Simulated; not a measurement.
A generated cell, not matched to a known phase here, of SrSO3: Pm-3m (No. 221), cP5, cubic perovskite type; a = 3.841 Å, b = 3.841 Å, c = 3.841 Å, α = 90.00°, β = 90.00°, γ = 90.00°; Sr 1b (0.500, 0.500, 0.500); S 1a (0.000, 0.000, 0.000); O 3d (0.000, 0.000, 0.500). Method: PBEsol (plane waves to 420 eV, PAW, scalar-relativistic). Element references, the lowest calculated here: Sr (Fm-3m), S (Fddd), O (C2/m, ferromagnetic, forced by one molecule a cell; α-O2 is antiferromagnetic); gases are represented by their molecular solids.

Total energies (eV/atom, σ → 0; comparable only within this code, potentials and settings):

| phase | E (eV/atom) |
|---|---|
| SrSO3 (Pm-3m) | -1211.920 |
| Sr (Fm-3m) | -3492.214 |
| S (Fddd) | -884.892 |
| O (C2/m) | -558.291 |
| SrO (Fm-3m) | -2028.058 |

### Question
What is the formation energy of this Pm-3m form of SrSO3 from the elements?

### Answer
E_f = -1211.920 − [1 × (-3492.214) + 1 × (-884.892) + 3 × (-558.291)] / 5 = -1.52 eV/atom (-7.6 eV per formula unit).

A lower structure of this composition may exist.

Static energies, no anion corrections, no zero-point energy. Values are rounded to 0.01 eV/atom. Not shown to be the ambient phase of their composition (a lower form may be missing, and a cell relaxed within its start's symmetry can be a saddle point): SrSO3 (Pm-3m). The compounds carry no spin polarisation.
